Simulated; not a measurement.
# BeTe: computed property card

BeTe:
```
CELL_PARAMETERS angstrom
      3.80127     0.00000     0.00000
     -1.90064     3.29200     0.00000
      0.00000     0.00000     5.97750
ATOMIC_POSITIONS crystal
  Be 0.00000 0.00000 0.00000
  Be 0.00000 0.00000 0.50000
  Te 0.33333 0.66667 0.25000
  Te 0.66667 0.33333 0.75000
```

Space group P6_3/mmc (No. 194), NiAs type; conventional cell a = 3.801 Å, b = 3.801 Å, c = 5.977 Å, α = 90.00°, β = 90.00°, γ = 120.00°.

Method: PBEsol (plane waves, PAW). The cell and atoms are relaxed at this level. Other levels are named where they apply.

Cell and energy:

- Volume per atom = 18.70 Å³
- Density = 6.07 g/cm³
- Formation energy from the elements (no fitted shifts) = 0.077 eV/atom

Electronic structure:

- Electronic character: metallic (no gap)
- Density of states at the Fermi level: 0.14 states/eV per atom (mean over ±0.08 eV)
- Gap with spin–orbit coupling: none (metallic)

Mechanics:

Bulk modulus (Birch–Murnaghan fit): 72.7 GPa
Pressure derivative B′: 4.1
Elastic constants (relaxed ions, GPa): C11 = 114, C12 = 52.1, C13 = 50.9, C33 = 122, C44 = 13.0
Mechanical stability: stable (all eigenvalues of C positive)
Hill bulk and shear moduli: 73.0 and 22.3 GPa
Young's modulus: 60.6 GPa
Poisson's ratio: 0.36
Debye temperature from the elastic constants: 242 K

Phonons:

- Highest zone-centre frequency = 376 cm^-1
- Zone-centre stability = unstable, softest mode 176i cm⁻¹

This is a known high-pressure phase of the composition, computed here at zero pressure and temperature. Symmetry was held in the PBEsol relaxation. As this level gives no gap, shear constants depend on the k-mesh and smearing (Fermi–Dirac, 0.1 eV here). As this level gives no gap, phonon frequencies hold no LO–TO term and depend on the k-mesh and smearing (Fermi–Dirac, 0.1 eV here). The references are the lowest solids computed at this level, not always the standard phases. Spin–orbit coupling is left out wherever it is not named.

Potentials: the earlier of the program's two PAW sets. The files were generated under PBE; for other functionals the program regenerates the frozen cores, and for LDA and PBEsol the local potential too.
